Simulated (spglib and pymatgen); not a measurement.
# TbCu5 in P6/mmm

Space group P6/mmm (No. 191); a = 4.986 Å, b = 4.986 Å, c = 4.052 Å, α = 90.00°, β = 90.00°, γ = 120.00°

| atom | site | symmetry | x | y | z |
|---|---|---|---|---|---|
| Tb | 1a | 6/mmm | 0.0000 | 0.0000 | 0.0000 |
| Cu | 3g | mmm | 0.5000 | 0.5000 | 0.5000 |
| Cu | 2c | -6m2 | 0.3333 | 0.6667 | 0.0000 |

All Cu atoms are moved by 0.15 Å along [100], the rest is kept.

What space group results, and how do the sites split?

Orthorhombic, point group mm2 (order 4, from 24), Pearson symbol oS12. Geometry alone; nothing is said of energy. Sites in one of the equivalent settings:

Space group Amm2 (No. 38); a = 4.0520 Å, b = 8.6354 Å, c = 4.9857 Å, α = β = γ = 90.00°

| atom | site | symmetry | x | y | z |
|---|---|---|---|---|---|
| Tb | 2a | mm2 | 0.0000 | 0.0000 | 0.0000 |
| Cu | 4e | m.. | 0.5000 | 0.2500 | 0.2801 |
| Cu | 2b | mm2 | 0.5000 | 0.5000 | 0.0301 |
| Cu | 4d | m.. | 0.0000 | 0.3333 | 0.0301 |

The structure is the DFT-relaxed one (GGA, GGA+U or r2SCAN) of Materials Project entry mp-11363. Worked out with spglib and pymatgen to 0.01 Å.
